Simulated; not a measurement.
## The Y–F system

Level of theory: DFT PBE, scalar-relativistic, plane waves, PAW. All cells share a 420 eV cutoff and Γ-centred k meshes spaced at most about 0.3 Å⁻¹ (about 0.25 or finer for metals, 2π included). Spin is collinear in cells that carry moments; the others ran without spin or lost their moments.

Energies over the elements count from the elements' standard structures at the same level (F₂ as a molecule), with no fitted energy shifts.

All energies are static (0 K, no zero-point motion). Kohn–Sham gaps at this level usually fall short of measured ones. In Y3F2 R-3m, Y4F3 P-42m, YF2 P-3m1 an odd number of electrons in the primitive cell allows no gap without spin; a larger cell or a magnetic state could open one. A magnetic state wasn't ruled out in cells without spin, among them Y3F2 R-3m, Y4F3 P-42m, YF2 P-3m1. Another magnetic order may lie lower.

Database cells and invented structures were relaxed alike (other known phases may be missing); the table has the lowest at each composition (cells that fell apart into unbonded atoms are left out).

| phase | lowest structure | reached from | V (Å³/atom) | ΔE_f (eV/atom) | above hull (eV/atom) | gap on mesh (eV) | sum of site moments (μB/atom) |
| --- | --- | --- | --- | --- | --- | --- | --- |
| Y3F | P4/mmm (No. 123) | Cu3Pd type (P4/mmm) | 27.4 | -0.416 | 0.956 | 0.00 | - |
| Y2F | P4/nmm (No. 129) | ThAs2 type (P4/nmm) | 23.0 | -1.489 | 0.339 | 0.00 | - |
| Y3F2 | R-3m (No. 166) | anti-tetradymite type (R-3m) | 20.6 | -1.725 | 0.469 | 0.00 | - |
| Y4F3 | P-42m (No. 111) | Ti4H3 type (P-42m) | 22.3 | -2.176 | 0.175 | 0.00 | - |
| YF | P4/nmm (No. 129) | ordered vacancies on the anion sites of fluorite | 19.8 | -2.587 | 0.156 | 0.00 | - |
| Y2F3 | Pn-3m (No. 224) | Mg3P2 type (Pn-3m) | 16.7 | -3.026 | 0.265 | 0.00 | - |
| YF2 | P-3m1 (No. 164) | a relaxed cell, shaken at random and relaxed again | 16.8 | -3.430 | 0.227 | 0.00 | - |
| YF3 | Pnma (No. 62) | a cell as deposited in COD | 12.9 | -4.114 | 0.000 | 7.62 | - |
| YF4 | Im-3m (No. 229) | SiF4 type (I-43m), changed on relaxing | 14.6 | -3.141 | 0.150 | 0.00 | 0.20 |

On the hull of the phases computed: YF3.

YF4 in this cell would release 150 meV/atom by parting into 20.0 % F₂ gas + 80.0 % YF3 (shares of atoms). YF in this cell would release 156 meV/atom by parting into 33.3 % Y + 66.7 % YF3 (shares of atoms). Y4F3 in this cell would release 175 meV/atom by parting into 42.9 % Y + 57.1 % YF3 (shares of atoms). Some candidate types were left out of the draw beforehand, so a known form may be missing.
